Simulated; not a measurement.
Consider the following.

SmOF:
```cif
data_F2O2Sm2
_chemical_formula_sum 'Sm2 O2 F2'
_space_group_name_H-M_alt 'P 1'
_space_group_IT_number 1
_cell_length_a 6.79405
_cell_length_b 6.79405
_cell_length_c 6.79405
_cell_angle_alpha 33.522
_cell_angle_beta 33.522
_cell_angle_gamma 33.522
loop_
_space_group_symop_operation_xyz
  'x, y, z'
loop_
_atom_site_label
_atom_site_type_symbol
_atom_site_fract_x
_atom_site_fract_y
_atom_site_fract_z
_atom_site_occupancy
Sm1 Sm 0.24196 0.24196 0.24196 1
Sm2 Sm 0.75804 0.75804 0.75804 1
O1 O 0.12216 0.12216 0.12216 1
O2 O 0.87784 0.87784 0.87784 1
F1 F 0.62935 0.62935 0.62935 1
F2 F 0.37065 0.37065 0.37065 1
```
The run started spin-polarised and ended ferromagnetic (10 μB per cell).

This is the r²SCAN-relaxed structure.

**Question.** All from r²SCAN in a plane-wave PAW code, unless another level is named. Estimate the band gap.

**Answer.** 0.96 eV (direct).

**Question.** What about the valence-band maximum?

**Answer.** at Γ.

Space group R-3m. The workflow started from a Materials Project entry (that database holds measured and hypothetical structures alike); the Crystallography Open Database copy checked does not list it. Whether it is the stable phase at ambient conditions was not checked. The cell was relaxed with r²SCAN under the symmetry of its start; its stability against distortions is not shown here. Magnetic state: ferromagnetic, chosen from 2 collinear starts compared on coarse meshes (ties went to the first, and starts can fall back to one state), not a proven ground state. The 4f shell is in the valence, and the state reached may lie above the lowest one. Other orbital occupations within this spin state were not tried. No Hubbard U is applied. Spin–orbit coupling is left out wherever it is not named.

Potentials: the later of the program's two PAW sets.
